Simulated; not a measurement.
The relaxed structure here is a generated cell of Te: the first start was made by a random draw of sites in a space group, and the end was not matched to a known phase here, so it may be hypothetical. Known forms of Te include space group No. 152.

The end point of a relaxation of Te. Level of theory: r2SCAN (plane waves to 500 eV, PAW, scalar-relativistic).

```
CELL_PARAMETERS angstrom
     -2.22872     2.22872     5.15118
      2.22872    -2.22872     5.15118
      2.22872     2.22872    -5.15118
ATOMIC_POSITIONS crystal
  Te 0.75000 0.25000 0.50000
  Te 0.25000 0.75000 0.50000
  Te 0.00000 0.00000 0.00000
```

**Question.** Determine the symmetry and give the standard cell with its independent sites.

**Answer.** Space group I4/mmm (No. 139); a = b = 4.457 Å, c = 10.302 Å, α = β = γ = 90.00°

| atom | site | symmetry | x | y | z |
|---|---|---|---|---|---|
| Te | 4d | -4m2 | 0.0000 | 0.5000 | 0.2500 |
| Te | 2a | 4/mmm | 0.0000 | 0.0000 | 0.0000 |

**Question.** Give the shortest distances between elements (the closest pairs, up to four, under 3.6 Å).

**Answer.** Te–Te 3.15 Å.

```yaml
volume_per_atom: 34.12 Å³
density: 6.21 g/cm³
band_gap: no gap (metallic)
Density of states at the Fermi level: about 1.1 states/eV/atom (0.05 eV Fermi–Dirac broadening, 15×15×15 k-mesh)
```

No spin polarisation in the result.

The run could not lose the symmetry of its start: the end is stationary, and may be a saddle point rather than a minimum.

All atoms sit on sites fixed by symmetry, so only the cell could relax.
